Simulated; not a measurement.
# Sc3Te2: competing structures

Method: DFT PBE, scalar-relativistic, plane waves, PAW. Settings: cutoff 420 eV, Γ-centred meshes spaced at most about 0.3 Å⁻¹, and about 0.25 Å⁻¹ or finer for metals (2π included), Gaussian smearing. Spin is collinear in cells that carry moments; the others ran without spin or lost their moments.

Formation energies are uncorrected and refer to the elements' standard structures at the same level.

These are static total energies at zero pressure. Larger cells and other orderings weren't all tried, so the list isn't exhaustive. These runs have no spin–orbit coupling, which can matter for Te. The reference form of Te is held partly by dispersion forces, which this level lacks. The magnetic state reached may not be the lowest.

Invented guesses were relaxed alike, and ends that match in structure, energy and magnetic state were merged. ΔE counts from the first row. Coordination counts Te atoms around Sc (those within 1.25 times the shortest such distance or 1.15 times the sum of covalent radii, 1.27 where that leaves under three; a plus sign parts nearer from farther groups; a slash parts the counts of unlike sites). The ends were matched against large subsets of the Crystallography Open Database and the Materials Project, so a missing match doesn't prove that a structure is unreported.

```tsv
#	reached from	type and space group	atoms	Å³/atom	coordination	ΔE (meV/atom)	gap on mesh (eV)	moments	in databases
1	Fe3Ge2 type (P-6m2)	P-6m2 (No. 187)	5	25.5	Sc 5/6	0	0.00	none	no match
2	random cell	P4/mmm (No. 123)	5	27.7	Sc 4	229	0.00	none	no match
3	random cell	P6/mmm (No. 191)	5	35.1	Sc 4	251	0.00	parallel, 0.3 μB	no match
4	Tl2F3 type (Pm-3m)	Pm-3m (No. 221)	5	30.2	Sc 2+4	584	0.00	none	no match
```

The lowest: Space group P-6m2 (No. 187), hexagonal, a = 4.956 Å, c = 5.996 Å. Sc on a site of symmetry 3m has 1 Sc at 2.85 Å, 4 Sc at 3.14–3.20 Å and 6 Te at 3.20–3.26 Å; around Sc on a site of symmetry -6m2 lie 5 Te at 2.86–3.00 Å and 6 Sc at 3.20 Å; around Te on its first site lie 2 Sc at 3.00 Å and 6 Sc at 3.26 Å; Te on its second site has 3 Sc at 2.86 Å and 6 Sc at 3.20 Å. Its energy over the elements is −0.65 eV/atom. It lies below the elements, which doesn't yet make it stable against other compounds or structures. An observed structure of this formula, if there is one, may be missing.

```
CELL_PARAMETERS angstrom
4.95636 0.00000 0.00000
-2.47818 4.29234 0.00000
0.00000 0.00000 5.99554
ATOMIC_POSITIONS crystal
Sc 0.00000 0.00000 0.76203
Sc 0.00000 0.00000 0.23797
Sc 0.66667 0.33333 0.00000
Te 0.66667 0.33333 0.50000
Te 0.33333 0.66667 0.00000
```

The second: Space group P4/mmm (No. 123), tetragonal, a = 3.922 Å, c = 9.001 Å. Around Sc on a site of symmetry 4mm lie 2 Sc at 2.94–3.03 Å and 4 Te at 3.14 Å; Sc on a site of symmetry 4/mmm is surrounded by 4 Te at 2.77 Å and 2 Sc at 3.03 Å; Te on its first site has 8 Sc at 3.14 Å; Te on its second site has 4 Sc at 2.77 Å. Counting Te atoms around Sc, the first has Sc 5/6 and the second has Sc 4. Cells relaxed within their symmetry can be saddle points.

Space group P4/mmm (No. 123). a = 3.922 Å, b = 3.922 Å, c = 9.001 Å, α = 90.00°, β = 90.00°, γ = 90.00°
| atom | site | symmetry | x | y | z |
| --- | --- | --- | --- | --- | --- |
| Sc | 2h | 4mm | 0.5000 | 0.5000 | 0.8368 |
| Sc | 1d | 4/mmm | 0.5000 | 0.5000 | 0.5000 |
| Te | 1a | 4/mmm | 0.0000 | 0.0000 | 0.0000 |
| Te | 1b | 4/mmm | 0.0000 | 0.0000 | 0.5000 |

Some types were kept out of the candidates beforehand, so the set may lack a known form.
